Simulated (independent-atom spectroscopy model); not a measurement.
# Electron backscattering and penetration of Ba₂CuWO₆

Material: Ba₂CuWO₆, density 7.678 g/cm³ (from a cell in the Crystallography Open Database). Monte Carlo simulation with 6000 electron tracks, free-atom Dirac elastic cross sections and the Joy-Luo stopping power; no straggling, secondaries or channelling.

Beam tilt 30° from the normal.

| beam (keV) | backscatter coefficient | mean exit energy / beam energy | depth holding 99 % of tracks (nm) | median deposition depth (nm) | radius holding 90 % of exits (nm) |
| --- | --- | --- | --- | --- | --- |
| 3 | 0.38 | 0.72 | 66 | 18 | 33 |
| 7 | 0.41 | 0.74 | 230 | 66 | 120 |
| 15 | 0.41 | 0.74 | 770 | 220 | 420 |

Run: 0.82 s of CPU time on 1 thread of Intel(R) Xeon(R) Processor @ 2.60GHz (shared host), peak memory 0.87 GiB.
